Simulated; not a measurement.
Input file for the program:

Input:
```yaml
crystal:
  lattice:
    - [3.1191080628, 0.0, 0.0]
    - [0.0, 3.1191080628, 0.0]
    - [0.0, 0.0, 3.1191080628]
  atoms:
    - { symbol: Al, position: [0.0, 0.0, 0.0] }
    - { symbol: P, position: [0.5, 0.5, 0.5] }
kpoints:
  mp_grid: { grid: [13, 13, 13] }
  band_path:
    path:
      - [[0.0, 0.0, 0.0], [0.0, 0.5, 0.0], [0.5, 0.5, 0.0], [0.0, 0.0, 0.0], [0.5, 0.5, 0.5], [0.0, 0.5, 0.0]]  # Γ-X-M-Γ-R-X
      - [[0.5, 0.5, 0.5], [0.5, 0.5, 0.0]]  # R-M
    npoints: 18
basis: { xc_grid: 2 }
hamiltonian:
  xc: pbe
  pseudopotentials: { paw: { folder: ./paw }, kind: paw }
scf:
  n_extra_bands: 8
  convergence: { dr2_threshold: 0.0000000001 }
  occupations: { method: gaussian, width: 0.05 }
checkpoint: { write: metal.run }
output:
  forces: true
  stress: true
  eigenvalues: true
  cutoff_correction: 700 eV
  dos:
    e_range: [-15.0, 12.0]
    de: 0.05
    nscf_kmesh: { grid: [20, 20, 20] }
    projected: { site_lists: { cell: [Al, P] } }
```

Output (shortened):

```
Pseudopotential: Al, paw, valence charge 3
Pseudopotential: P, paw, valence charge 5
Functional definition: PBE
Crystal: 2 atoms, lattice volume = 30.345 Å³
Basis set: ecut = 420 eV, 619 PW (Γ), exchange–correlation on 48×48×48 points (8 copies of the dense FFT grid, shifted against one another)
Bands: 12, of which v1, the nominal top of the filled ones, is band 4 counted from 1 (3 counted from 0)
Symmetry: 48 space group operations
Space group: Pm-3m (ITA 221), of the structure as read, at distance tolerance 3.1e-5 Å
k-points: 84 of 2197
SCF iter   1: F=—  HF=-1293.016384 eV  |F-HF|=—  |Δ(HF+E_count)|=         —  Δρ=2.09e-2  dr2=1.76e-1  ethr=3.10e-3  ⟨swp⟩=6.2  Hψ=7408  notcnv=0  defer=15
preconditioner: auto → none
SCF iter   2: F=—  HF=-1292.997190 eV  |F-HF|=—  |Δ(HF+E_count)|=   1.92e-2  Δρ=1.45e-2  dr2=9.18e-2  ethr=2.20e-3  ⟨swp⟩=1.3  Hψ=1711  notcnv=0  defer=97
SCF iter   3: F=—  HF=-1292.960143 eV  |F-HF|=—  |Δ(HF+E_count)|=   3.70e-2  Δρ=1.80e-3  dr2=1.64e-3  ethr=1.15e-3  ⟨swp⟩=2.2  Hψ=1369  notcnv=0  defer=156
SCF iter   4: F=—  HF=-1292.959951 eV  |F-HF|=—  |Δ(HF+E_count)|=   1.92e-4  Δρ=6.15e-4  dr2=1.72e-4  ethr=2.05e-5  ⟨swp⟩=2.4  Hψ=1251  notcnv=0  defer=177
SCF iter   5: F=—  HF=-1292.959894 eV  |F-HF|=—  |Δ(HF+E_count)|=   5.68e-5  Δρ=1.50e-4  dr2=1.01e-5  ethr=2.15e-6  ⟨swp⟩=1.8  Hψ=1038  notcnv=0  defer=177
SCF iter   6: F=—  HF=-1292.959887 eV  |F-HF|=—  |Δ(HF+E_count)|=   7.03e-6  Δρ=9.24e-6  dr2=2.60e-8  ethr=1.27e-7  ⟨swp⟩=2.0  Hψ=1088  notcnv=0  defer=177
SCF iter   7: F=—  HF=-1292.959887 eV  |F-HF|=—  |Δ(HF+E_count)|=   3.64e-7  Δρ=5.39e-7  dr2=1.01e-10  ethr=3.25e-10  ⟨swp⟩=2.3  Hψ=1179  notcnv=0  defer=177
SCF iter   8: F=-1292.959887 eV  HF=-1292.959887 eV  |F-HF|=0.00e0  |Δ(HF+E_count)|=  1.05e-11  Δρ=2.17e-8  dr2=6.21e-14  ethr=1.25e-12  ⟨swp⟩=9.4  Hψ=5186  notcnv=0
SCF 1 converged in 8 iterations: F = -1292.959887 eV  dr2 = 6.21e-14
NSCF: frozen V_eff on 110 k-points
NSCF: frozen V_eff on 286 k-points
SCF converged after 8 iterations
Free energy (F): -1292.959887 eV
Harris-Foulkes:  -1292.959887 eV  (|F-HF|=0.00e0)
Internal energy: -1292.958244 eV  (E = F + TS)
E sigma→0 (E₀):  -1292.959066 eV
Entropy (-TS):   -0.001643 eV (-0.821 meV/atom)
Estimated correction to a cutoff of 700 eV: -0.000501 eV
Fermi energy:    9.528716 eV
--- Per-component energies (eV) ---
  E_band       = 31.795914
  E_kinetic    = 91.573216
  E_local      = -20.248294  (includes V_loc(G=0)·N_el)
  E_nonlocal   = 42.130766
  E_hartree    = 10.082487
  E_xc         = -110.932353
  E_vxc        = -90.781473  (∫ρ·V_xc dr)
  E_paw        = -1027.354007  (= ΣΔE_a)
  E_vpaw       = -11.043272  (= ΣTr[D̂ρ^β])
  E_aug_tail   = -0.000003  (compensation charges beyond the density's cutoff)
  E_ewald      = -278.210056
  E_smearing   = -0.001643  (= −TS)
  E_closure    = 0.000000  (closes the sum)
  Σ components = -1292.959887   (vs F -1292.959887, Δ=0.00e0)
  [band-id]    e_kinetic+e_local+e_nonlocal+2·e_hartree+e_vxc+e_vpaw+e_augmentation_tail = 31.795914   (vs E_band 31.795914, Δ=3.27e-8)
--- Forces (eV/Å), atoms counted from 1 ---
  atom   1  Al     0.00000000     0.00000000     0.00000000
  atom   2  P      0.00000000     0.00000000     0.00000000
  max |Σ_I F_I| component: 0.0 eV/Å
--- Stress (GPa, compression-positive) ---
        0.007131       0.000000       0.000000
        0.000000       0.007131       0.000000
        0.000000       0.000000       0.007131
  P = ⅓ Tr σ = 0.0071 GPa (0.071 kbar)
--- Band table (eV; the first three rows and the last of 84) ---
  k-point 0: bands = ["-4.6488", "8.7160", "8.7160", "8.7160", "10.5308", "12.3970", "12.3970", "21.3619", "21.3619", "21.3619", "22.1549", "22.1549"]
  k-point 1: bands = ["-4.5682", "7.6707", "8.7809", "8.7809", "10.9525", "12.4857", "13.2220", "20.3443", "20.3443", "21.0135", "22.2359", "22.9509"]
  k-point 2: bands = ["-4.3289", "6.0121", "8.9722", "8.9722", "11.3533", "12.7514", "15.0404", "18.9437", "18.9437", "20.2375", "22.4773", "23.0024"]
  k-point 83: bands = ["1.6215", "5.5681", "5.6547", "5.6547", "8.6038", "8.7200", "8.7200", "11.1186", "27.8316", "27.8316", "27.9811", "29.3055"]
```

Cost: very roughly 8 core-seconds on shared cores.

The start of the workflow was typed in or built on a structure type; neither database checked (COD, Materials Project) lists it. It is not the phase usual at ambient conditions (space group No. 216). Symmetry was held in the PBE relaxation; its stability against distortions is not shown here. The volume moved by 20 % from the start of the relaxation.

Potentials: the earlier of the program's two PAW sets.

The program is a plane-wave DFT code.
